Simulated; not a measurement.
Input file for the program:

Input:
```yaml
crystal:
  lattice:
    - [3.9901293621, 0.0, 0.0]
    - [0.0, 3.9901293621, 0.0]
    - [0.0, 0.0, 3.9901293621]
  atoms:
    - { symbol: K, position: [0.0, 0.0, 0.0] }
    - { symbol: Ta, position: [0.5, 0.5, 0.5] }
    - { symbol: O, position: [0.0, 0.5, 0.5] }
    - { symbol: O, position: [0.5, 0.5, 0.0] }
    - { symbol: O, position: [0.5, 0.0, 0.5] }
kpoints:
  mp_grid: { grid: [7, 7, 7] }
  band_path:
    path:
      - [[0.0, 0.0, 0.0], [0.0, 0.5, 0.0], [0.5, 0.5, 0.0], [0.0, 0.0, 0.0], [0.5, 0.5, 0.5], [0.0, 0.5, 0.0]]  # Γ-X-M-Γ-R-X
      - [[0.5, 0.5, 0.5], [0.5, 0.5, 0.0]]  # R-M
      - [VBM, CBM]
    npoints: 18
hamiltonian:
  xc: r2scan
  pseudopotentials: { kind: paw }
scf:
  n_extra_bands: 10
  convergence: { dr2_threshold: 0.0000000001 }
  occupations: { method: fixed }
checkpoint: { write: static.run }
output:
  forces: true
  stress: true
  eigenvalues: true
  cutoff_correction: 700 eV
  dos:
    e_range: [-15.0, 12.0]
    de: 0.05
    nscf_kmesh: { grid: [11, 11, 11] }
    projected: { site_lists: { cell: [K, O, Ta] } }
```

Output (shortened):

```
Pseudopotential: K, paw, valence charge 9
Pseudopotential: Ta, paw, valence charge 13
Pseudopotential: O, paw, valence charge 6
Functional definition: r2SCAN
Crystal: 5 atoms, lattice volume = 63.527 Å³
Basis set: ecut = 500 eV, 1575 PW (Γ), exchange–correlation on 120×120×120 points (64 copies of the dense FFT grid, shifted against one another)
Bands: 30, of which v1, the nominal top of the filled ones, is band 20 counted from 1 (19 counted from 0)
Symmetry: 48 space group operations
Space group: Pm-3m (ITA 221), of the structure as read, at distance tolerance 4.0e-5 Å
k-points: 20 of 343
SCF iter   1: F=—  HF=-13199.318347 eV  |F-HF|=—  |Δ(HF+E_count)|=         —  Δρ=1.01e-2  dr2=7.56e-2  dr2_τ=2.48e-1  ethr=1.77e-3  ⟨swp⟩=5.0  Hψ=2457  notcnv=0  defer=150
preconditioner: auto → Resta (q_TF=auto, 2.526 Å⁻¹)
SCF iter   2: F=—  HF=-13199.386280 eV  |F-HF|=—  |Δ(HF+E_count)|=   6.79e-2  Δρ=5.21e-3  dr2=6.24e-3  dr2_τ=3.96e-3  ethr=1.89e-4  ⟨swp⟩=2.3  Hψ=1120  notcnv=0  defer=150
SCF iter   3: F=—  HF=-13199.386587 eV  |F-HF|=—  |Δ(HF+E_count)|=   3.08e-4  Δρ=2.19e-3  dr2=1.80e-3  dr2_τ=1.95e-4  ethr=1.56e-5  ⟨swp⟩=3.0  Hψ=867  notcnv=0  defer=153
SCF iter   4: F=—  HF=-13199.386547 eV  |F-HF|=—  |Δ(HF+E_count)|=   4.03e-5  Δρ=3.12e-4  dr2=3.85e-5  dr2_τ=6.22e-6  ethr=4.49e-6  ⟨swp⟩=2.4  Hψ=820  notcnv=0  defer=153
SCF iter   5: F=—  HF=-13199.386557 eV  |F-HF|=—  |Δ(HF+E_count)|=   9.76e-6  Δρ=9.66e-5  dr2=7.09e-6  dr2_τ=5.31e-7  ethr=9.63e-8  ⟨swp⟩=2.4  Hψ=876  notcnv=0  defer=85
SCF iter   6: F=—  HF=-13199.386556 eV  |F-HF|=—  |Δ(HF+E_count)|=   1.31e-6  Δρ=1.37e-5  dr2=1.06e-7  dr2_τ=1.57e-8  ethr=1.77e-8  ⟨swp⟩=2.5  Hψ=789  notcnv=0  defer=80
SCF iter   7: F=—  HF=-13199.386555 eV  |F-HF|=—  |Δ(HF+E_count)|=   4.81e-8  Δρ=4.24e-6  dr2=1.03e-8  dr2_τ=9.37e-10  ethr=2.65e-10  ⟨swp⟩=2.1  Hψ=781  notcnv=0  defer=80
SCF iter   8: F=—  HF=-13199.386555 eV  |F-HF|=—  |Δ(HF+E_count)|=   2.38e-9  Δρ=8.33e-7  dr2=4.57e-10  dr2_τ=1.99e-11  ethr=2.58e-11  ⟨swp⟩=2.4  Hψ=760  notcnv=0  defer=80
SCF iter   9: F=-13199.386555 eV  HF=-13199.386555 eV  |F-HF|=2.00e-11  |Δ(HF+E_count)|=  1.82e-12  Δρ=1.66e-7  dr2=2.12e-11  dr2_τ=6.67e-13  ethr=1.00e-12  ⟨swp⟩=10.1  Hψ=3120  notcnv=0
SCF 1 converged in 9 iterations: F = -13199.386555 eV  dr2 = 2.12e-11
NSCF: frozen V_eff on 20 k-points
NSCF: frozen V_eff on 20 k-points
NSCF: frozen V_eff on 20 k-points
NSCF: frozen V_eff on 20 k-points
NSCF: frozen V_eff on 4 k-points
NSCF: frozen V_eff on 6 k-points
NSCF: frozen V_eff on 6 k-points
NSCF: frozen V_eff on 6 k-points
NSCF: frozen V_eff on 6 k-points
NSCF: frozen V_eff on 3 k-points
NSCF: frozen V_eff on 129 k-points
NSCF: frozen V_eff on 56 k-points
SCF converged after 9 iterations
Free energy (F): -13199.386555 eV
Harris-Foulkes:  -13199.386555 eV  (|F-HF|=2.00e-11)
Internal energy: -13199.386555 eV  (E = F + TS)
E sigma→0 (E₀):  -13199.386555 eV
Estimated correction to a cutoff of 700 eV: -0.016410 eV
Fermi energy:    8.320339 eV
--- Per-component energies (eV) ---
  E_band       = -289.445889
  E_kinetic    = 1149.443639
  E_local      = -2224.247491  (includes V_loc(G=0)·N_el)
  E_nonlocal   = 168.537026
  E_hartree    = 778.756893
  E_xc         = -559.901156
  E_vxc        = -726.490246  (∫ρ·V_xc dr)
  E_paw        = -9690.886409  (= ΣΔE_a)
  E_vpaw       = -256.488955  (= ΣTr[D̂ρ^β])
  E_aug_tail   = 0.003109  (compensation charges beyond the density's cutoff)
  E_vtau       = 42.283191  (kinetic-family band-sum trace: ∫τ·v_τ [+ j·A + Jᵃ·Aᵃ] dr)
  E_ewald      = -2820.043878
  E_core_change = -1.048288  (= ΣΔE_core)
  E_smearing   =  0.000000  (= −TS)
  E_closure    = 0.000000  (closes the sum)
  Σ components = -13199.386555   (vs F -13199.386555, Δ=0.00e0)
  [band-id]    e_kinetic+e_local+e_nonlocal+2·e_hartree+e_vxc+e_vpaw+e_augmentation_tail+e_vtau = -289.445942   (vs E_band -289.445889, Δ=-5.26e-5)
--- Forces (eV/Å), atoms counted from 1 ---
  atom   1  K      0.00000000     0.00000000     0.00000000
  atom   2  Ta     0.00000000     0.00000000     0.00000000
  atom   3  O      0.00000000     0.00000000     0.00000000
  atom   4  O      0.00000000     0.00000000     0.00000000
  atom   5  O      0.00000000     0.00000000     0.00000000
  max |Σ_I F_I| component: 0.0 eV/Å
--- Stress (GPa, compression-positive) ---
        0.008431       0.000000       0.000000
        0.000000       0.008431       0.000000
        0.000000       0.000000       0.008431
  P = ⅓ Tr σ = 0.0084 GPa (0.084 kbar)
--- Band table (eV; the first three rows and the last of 20) ---
  k-point 0: bands = ["-60.9562", "-26.7614", "-26.7614", "-26.7614", "-19.9771", "-10.1371", "-9.4792", "-9.4792", "-2.7631", "-2.7631", "-2.7631", "5.8985", "5.8985", "5.8985", "7.2962", "7.2962", "7.2962", "7.7409", "7.7409", "7.7409", "11.0062", …
  k-point 1: bands = ["-60.9562", "-26.7804", "-26.7607", "-26.7607", "-19.9720", "-10.0810", "-9.4753", "-9.3638", "-2.7556", "-2.7556", "-2.7382", "5.3951", "5.8797", "5.8797", "7.0127", "7.0127", "7.2035", "7.2064", "7.6452", "7.6452", "11.0338", …
  k-point 2: bands = ["-60.9560", "-26.8225", "-26.7592", "-26.7592", "-19.9604", "-10.0331", "-9.4662", "-8.9908", "-2.7386", "-2.7386", "-2.6815", "4.0650", "5.8423", "5.8423", "6.4571", "6.4571", "6.5820", "7.0148", "7.5600", "7.5600", "11.0973", …
  k-point 19: bands = ["-60.9549", "-26.8475", "-26.8473", "-26.8473", "-19.9231", "-8.6358", "-8.5817", "-8.5817", "-2.9903", "-2.9903", "-2.9500", "3.0004", "3.0004", "3.0122", "4.4354", "4.5181", "4.5181", "8.2691", "8.2691", "8.3203", "15.0448", …
```

Cost: about 30 core-seconds (a rough figure) on shared cores.

The r²SCAN relaxation kept the symmetry of its start; phonons on a q-mesh show weakly imaginary modes. The run is not spin-polarised. Spin–orbit coupling is left out wherever it is not named.

Potentials: the later of the program's two PAW sets.

The program is a plane-wave DFT code.
